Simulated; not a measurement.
CuC₂S₂:
```xyz
15
Lattice="8.7586 0.0000 0.0000 -4.3793 7.5852 0.0000 0.0000 0.0000 26.0000" Properties=species:S:1:pos:R:3 pbc="T T F"
C      1.2216     0.7053    13.0000
C      0.0000     1.4106    13.0000
C      7.5370     0.7053    13.0000
C      3.1577     6.8799    13.0000
C      4.3793     6.1746    13.0000
C     -3.1577     6.8799    13.0000
S      2.7262     1.5740    13.0000
S      0.0000     3.1479    13.0000
S      6.0324     1.5740    13.0000
S      1.6531     6.0112    13.0000
S      4.3793     4.4373    13.0000
S     -1.6531     6.0112    13.0000
Cu     4.3793     0.0000    13.0000
Cu     2.1896     3.7926    13.0000
Cu    -2.1896     3.7926    13.0000
```
The layer is periodic in x and y and isolated along z.

In-plane strain on the PBE-relaxed layer, atoms relaxed; the unnamed program at the PBE level (PAW). Strained cells keep their symmetry and size, so buckling under compression is not allowed; words on stability below refer to the unstrained layer.

```tsv
strain x / y (%)	ΔE (meV/atom)	tension xx (N/m)	tension yy (N/m)	work function (eV)
-2 / -2	(withheld)	(withheld)	(withheld)	(withheld)
-1 / 0	1.2	-0.91	-0.39	5.23
0 / 0	0.0	0.00	0.00	5.25
1 / 0	1.2	0.82	0.36	5.27
2 / 2	(withheld)	(withheld)	(withheld)	(withheld)
```

Complete the blanks.


- 2 / 2, ΔE (meV/atom): 12.5
- 2 / 2, tension xx (N/m): 2.12
- 2 / 2, tension yy (N/m): 2.12
- 2 / 2, work function (eV): 5.32
- -2 / -2, ΔE (meV/atom): 15.0
- -2 / -2, tension xx (N/m): -2.89
- -2 / -2, tension yy (N/m): -2.89
- -2 / -2, work function (eV): 5.16

Space group P6/mmm (kagome M3C6X6-type). The layer was typed in or built on a layer type; whether it exists free-standing was not checked. It is flat by the symmetry kept. Symmetry was held in the PBE relaxation; whether a distortion lowers the energy is not shown. The workflow began spin-polarised and lost its moments.

Potentials: the later of the program's two PAW sets.
